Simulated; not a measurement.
**Is this LaSb3 stable against decomposition?**

All numbers below come from an electronic-structure code, DFT PBE, scalar-relativistic, plane waves, PAW. All cells share a 420 eV cutoff and Γ-centred k meshes spaced at most about 0.3 Å⁻¹ (about 0.25 or finer for metals, 2π included). No spin polarisation.

The zero of energy is the elements' standard structures at the same level; no fitted shifts are applied.

Temperature and zero-point effects are left out. Spin–orbit coupling, which can matter for Sb, is left out.

The competitors are the elements and 4 reference phases of this chemical system (from databases or known types: La2Sb, La4Sb3, LaSb, LaSb2), relaxed at the same level; other known phases may be missing.

The candidate was reached from: ZrI3 type (P6_3/mcm), changed on relaxing.

```cif
data_structure
_symmetry_space_group_name_H-M 'P6/mmm'
_symmetry_Int_Tables_number 191
_cell_length_a 6.3609
_cell_length_b 6.3609
_cell_length_c 3.3521
_cell_angle_alpha 90.000
_cell_angle_beta 90.000
_cell_angle_gamma 120.000
_cell_volume 117.46
loop_
_atom_site_label
_atom_site_type_symbol
_atom_site_symmetry_multiplicity
_atom_site_Wyckoff_symbol
_atom_site_fract_x
_atom_site_fract_y
_atom_site_fract_z
_atom_site_occupancy
La1 La 1 a 0.00000 0.00000 0.00000 1
Sb1 Sb 3 g 0.50000 0.00000 0.50000 1
```

Q: Into what would it decompose?

A: Its formation energy is -0.433 eV/atom. The lowest competing mixture at this composition is this:

```json
{"phase": "Sb", "space group": "-", "source": "element", "share of atoms": "0.2500", "ΔE_f (eV/atom)": "-0.0015"}
{"phase": "LaSb2", "space group": "Cmce (No. 64)", "source": "Materials Project", "share of atoms": "0.7500", "ΔE_f (eV/atom)": "-0.881"}
```

The lowest database cell of Sb (-0.0015) lies slightly below the reference, hence the non-zero entry.

The mixture lies at -0.661 eV/atom, and the candidate lies 0.23 eV/atom above it. The candidate matches no cell in the subsets of the Crystallography Open Database and the Materials Project at hand. A phase this far over the hull is unlikely to be made.
